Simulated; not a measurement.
Relaxed Mg3Sb2 (A-La2O3 type, space group P-3m1):

```
Mg3Sb2
1.0
    4.55082     0.00000     0.00000
   -2.27541     3.94112     0.00000
    0.00000     0.00000     7.18056
Sb Mg
2 3
Direct
  0.33333   0.66667   0.22416
  0.66667   0.33333   0.77584
  0.00000   0.00000   0.00000
  0.33333   0.66667   0.63261
  0.66667   0.33333   0.36739
```

In this cell atom 2 (Sb, nearest neighbour Mg at 2.822 Å; its periodic images, 4.6 Å or more away, move with it) is moved by s along Cartesian z, unit vector (0.000, 0.000, 1.000); all other atoms and the cell stay fixed.

Calculation: PBEsol (plane waves to 420 eV, PAW, scalar-relativistic). k mesh 10×10×6 (Γ-centred), Fermi-Dirac smearing 0.05 eV. Left out: 1 of 11 points, with atoms too close for the PAW data. As the smearing reaches across the gap at some points, energies and forces of such displacements shift with the k mesh and the smearing. F∥ is the force on the atom along that direction. Mg3Sb2 was relaxed with its symmetry unable to fall. Spin-orbit coupling is left out, though Sb is heavy.

```json
[
 {"s (Å)": "-0.680", "F∥ (eV/Å)": "6.441"},
 {"s (Å)": "-0.510", "F∥ (eV/Å)": "3.755"},
 {"s (Å)": "-0.340", "F∥ (eV/Å)": "2.034"},
 {"s (Å)": "-0.170", "F∥ (eV/Å)": "0.865"},
 {"s (Å)": "0.000", "F∥ (eV/Å)": "0.000"},
 {"s (Å)": "0.170", "F∥ (eV/Å)": "-0.694"},
 {"s (Å)": "0.340", "F∥ (eV/Å)": "-1.282"},
 {"s (Å)": "0.510", "F∥ (eV/Å)": "-1.782"},
 {"s (Å)": "0.680", "F∥ (eV/Å)": "-2.194"},
 {"s (Å)": "0.850", "F∥ (eV/Å)": "-2.513"}
]
```

Question: What is the force constant k = d²E/ds² of this move at s = 0?

Answer: 4.49 eV/Å². The forces along the line at the two nearest points give (0.865 − (-0.694)) / (2·0.170) = 4.59 eV/Å²; the next pair corrects for the finite step.

(For displaced atoms, the force is minus the slope of the energy, and its curvature is a force constant, which sets phonon frequencies.)
